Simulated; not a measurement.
Polymorphs of CaF$_{2}$, each relaxed with plane-wave PAW r²SCAN:

A: fluorite (Fm-3m)
a = 5.4392 Å, b = 5.4392 Å, c = 5.4392 Å, α = 90.00°, β = 90.00°, γ = 90.00°

| atom | site | symmetry | x | y | z |
|---|---|---|---|---|---|
| Ca | 4a | m-3m | 0.0000 | 0.0000 | 0.0000 |
| F | 8c | -43m | 0.2500 | 0.2500 | 0.2500 |

B: Pnma
a = 5.9274 Å, b = 3.5629 Å, c = 6.9716 Å, α = β = γ = 90.00°

```
atom  site  symmetry       x       y       z
----  ----  --------  ------  ------  ------
Ca      4c       .m.  0.2492  0.2500  0.8889
F       4c       .m.  0.4789  0.2500  0.1646
F       4c       .m.  0.1427  0.7500  0.0739
```

Order them by energy per atom at 0 K (lowest first) at the level r²SCAN.

A (+0 meV/atom), B (+35 meV/atom)

Give each one's gap.

A 8.03 eV; B 8.73 eV.

Not the usual ambient phase: B. All cells were relaxed under the symmetry of their starts (and spin orders); stability against distortions was not tested throughout.

Energies hold the estimated change up to a 700 eV cutoff; steps of a few meV lie near the error of the meshes.

Potentials: the later of the program's two PAW sets.
